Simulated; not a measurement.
# Settings compared: FeSiAu3

Run with:

```bash
dft run input.yaml --threads 1 --pin off --max-ram 2560MiB --backend cpu --events-out ev --progress --plain --runs-dir out
```

Input:

```yaml
crystal:
  lattice:
    - [0.0, 6.627208, 0.0]
    - [6.098531, -3.313604, 0.0]
    - [0.0, 0.0, -3.018416]
  atoms:
    - { symbol: Fe, position: [0.5, 0.5, 0.0] }
    - { symbol: Fe, position: [0.0, 0.5, 0.0] }
    - { symbol: Si, position: [0.0, 0.0, 0.0] }
    - { symbol: Si, position: [0.5, 0.0, 0.5] }
    - { symbol: Au, position: [0.702, 0.0, 0.0] }
    - { symbol: Au, position: [0.298, 0.0, 0.0] }
    - { symbol: Au, position: [0.336, 0.672, 0.5] }
    - { symbol: Au, position: [0.664, 0.328, 0.5] }
    - { symbol: Au, position: [0.115, 0.23, 0.5] }
    - { symbol: Au, position: [0.885, 0.77, 0.5] }
  symmetry: { tolerance: 0.0003 }
kpoints:
  mp_grid: { grid: [3, 3, 6], shift: [0, 0, 0] }
magnetization:
  spin_polarized: false
scf:
  occupations: { method: gaussian, width: 0.1911 }
hamiltonian:
  pseudopotentials: { kind: paw }
  xc: pbe
basis:
  ecutwfc: 420
output:
  forces: true
  stress: true
  eigenvalues: true
```

Origin of the cell: a known structure type with other elements, at an estimated volume, so it need not be a known compound.

Output of this run (shortened):

```
SCF iter   1: F=—  HF=-89100.944924 eV  Δρ=3.59e-2  dr2=2.29e0  defer=14
SCF iter   2: F=—  HF=-89100.831295 eV  Δρ=1.64e-2  dr2=6.54e-1  defer=23
SCF iter   3: F=—  HF=-89100.785548 eV  Δρ=6.44e-3  dr2=7.36e-2  defer=23
SCF iter   4: F=—  HF=-89100.776621 eV  Δρ=2.04e-3  dr2=1.25e-2  defer=23
SCF iter   5: F=—  HF=-89100.774614 eV  Δρ=1.14e-3  dr2=1.23e-3  defer=26
SCF iter   6: F=—  HF=-89100.774358 eV  Δρ=3.94e-4  dr2=2.27e-4  defer=37
SCF iter   7: F=—  HF=-89100.774349 eV  Δρ=1.70e-4  dr2=4.26e-5  defer=37
SCF iter   8: F=—  HF=-89100.774297 eV  Δρ=7.84e-5  dr2=5.02e-6  defer=56
SCF iter   9: F=—  HF=-89100.774296 eV  Δρ=5.30e-5  dr2=1.58e-6  defer=55
SCF iter  10: F=—  HF=-89100.774296 eV  Δρ=1.07e-5  dr2=1.96e-7  defer=55
SCF iter  11: F=-89100.774296 eV  HF=-89100.774296 eV  Δρ=2.82e-6  dr2=8.81e-9
SCF 1 converged in 11 iterations: F = -89100.774296 eV  dr2 = 8.81e-9
SCF converged after 11 iterations
Free energy (F): -89100.774296 eV
Harris-Foulkes:  -89100.774296 eV  (|F-HF|=4.85e-9)
Internal energy: -89100.577717 eV  (E = F + TS)
E sigma→0 (E₀):  -89100.676006 eV
Entropy (-TS):   -0.196579 eV (-19.658 meV/atom)
Fermi energy:    25.526273 eV
--- Per-component energies (eV) ---
  E_band       = -1080.857070
  E_kinetic    = 4542.288240
  E_local      = -13706.325095  (includes V_loc(G=0)·N_el)
  E_nonlocal   = 942.416370
  E_hartree    = 6019.281541
  E_xc         = -1761.167304
  E_vxc        = -2111.206798  (∫ρ·V_xc dr)
  E_paw        = -62008.193400  (= ΣΔE_a)
  E_vpaw       = -2786.602315  (= ΣTr[D̂ρ^β])
  E_aug_tail   = 0.010365  (compensation charges beyond the density's cutoff)
  E_ewald      = -23128.888433
  E_smearing   = -0.196579  (= −TS)
  Σ components = -89100.774296   (vs F -89100.774296, Δ=0.00e0)
--- Forces (eV/Å), atoms counted from 1 ---
  atom   1  Fe     0.000000     0.000000    -0.000000
  atom   2  Fe     0.000000     0.000000    -0.000000
  atom   3  Si    -0.000000     0.000000     0.000000
[… 2 lines left out …]
  atom   6  Au     0.000000    -1.602191     0.000000
  atom   7  Au    -7.588985     0.000000    -0.000000
  atom   8  Au     7.588985     0.000000     0.000000
  atom   9  Au    10.809343     0.000000    -0.000000
  atom  10  Au   -10.809343     0.000000     0.000000
  max |Σ_I F_I| component: 0.0 eV/Å
--- Stress (GPa, compression-positive) ---
      121.372701       0.000000       0.000000
        0.000000     153.174845       0.000000
        0.000000       0.000000     145.356468
  P = ⅓ Tr σ = 139.9680 GPa (1399.680 kbar)
```

The same input was run again with these changes:

1. `scf.occupations.width` 0.1911 → default; `scf.occupations.method` gaussian → tetrahedron; `basis.ecutwfc` 420 → "350 eV"
2. `kpoints.mp_grid.shift` [0, 0, 0] → [0.5, 0.5, 0.5]
3. `kpoints.mp_grid.grid` [3, 3, 6] → [4, 4, 9]
4. `scf.max_iter` default → 1

```csv
run,end,SCF iterations,P (GPa),max force component (eV/Å),moment (μB),ΔE(σ→0) (meV/atom)
base,converged,11,139.97,10.809,–,0
1,converged,13,139.72,10.815,–,10.45
2,converged,11,140.23,10.789,–,3.61
3,converged,11,140.12,10.782,–,2.25
4,SCF not converged,1,–,–,–,–
```

Energies are compared only where functional, datasets, charge and starting cell are the same.

Not properties of the system: run 1 (too coarse or loose: `basis.ecutwfc` = "350 eV").

Caveats of the base run: no spin polarisation, so a magnetic state may lie lower; no spin-orbit coupling, though heavy elements are present; the given cell is far from equilibrium, with atoms too close or a volume far off; the k mesh is coarse if the cell is a metal; wide smearing.

Run 1: forces and stress under tetrahedra may miss the slope of the energy; the cutoff lies below the datasets' advice.
Run 2: the k mesh keeps only part of the crystal's symmetry.

The base run ran for 13 s on 1 thread of Intel(R) Xeon(R) Platinum 8259CL CPU @ 2.50GHz (Skylake/Cascade Lake), with other jobs on the host, peak memory 0.55 GiB, from the program's own first density.
